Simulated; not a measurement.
Given:

Relaxed Ti₃AlC (anti-perovskite):

```xyz
10
Lattice="8.2115 0.0000 0.0000 4.1057 4.1057 0.0000 0.0000 0.0000 4.1057" Properties=species:S:1:pos:R:3 pbc="T T T"
Ti    10.2643     2.0529     0.0000
Ti     6.1586     2.0529     0.0000
Ti     8.2115     2.0529     2.0529
Ti     4.1057     2.0529     2.0529
Ti     2.0529     0.0000     2.0529
Ti     6.1586     0.0000     2.0529
Al     0.0000     0.0000     0.0000
Al     4.1057     0.0000     0.0000
C     10.2643     2.0529     2.0529
C      6.1586     2.0529     2.0529
```

The atoms are displaced by Q × the pattern below (from a DFPT mode at M = (0.5, 0.5, 0.0), largest move 1; Q in Å), at fixed cell. It is one choice among 2 degenerate patterns. (q is in reciprocal vectors of the primitive cell; the cell shown is doubled to hold the pattern.)

| atom | x | y | z |
|---|---|---|---|
| Ti1 | 0.334 | 0.000 | 0.000 |
| Ti2 | -0.334 | 0.000 | 0.000 |
| Al7 | 0.000 | -1.000 | 0.000 |
| Al8 | 0.000 | 1.000 | 0.000 |
| C9 | -0.121 | 0.000 | 0.000 |
| C10 | 0.121 | 0.000 | 0.000 |

Atoms not listed stay in place.

The numbers are results of LDA (plane waves to 420 eV, PAW, scalar-relativistic), not measurements. k mesh 11×11×11 (Γ-centred), Fermi-Dirac smearing 0.05 eV. Energies are smeared free energies. With partly filled bands, energies and forces of such displacements shift with the k mesh and the smearing. This structure of Ti3AlC comes from the Materials Project and wasn't matched to a measured cell, so whether it has been observed is unchecked. Ti3AlC is run without spin polarisation. Ti3AlC was relaxed with its symmetry unable to fall. ΔE is measured from the undisplaced structure.

The scan covers Q from -0.100 to 0.100 Å in 13 points.

Question: Which space group does the distorted structure have?

Answer: Cmmm (No. 65), lowered from Pm-3m.

Question: Is this a single well or a double well?

Answer: A single well with its minimum at or next to zero displacement.

Question: What is the energy change at Q = 0.100 Å?

Answer: 97 meV/cell.

Question: What harmonic wavenumber does the curvature at Q = 0 give?

Answer: 285 cm⁻¹.

(For displaced atoms, the force is minus the slope of the energy, and its curvature is a force constant, which sets phonon frequencies.)
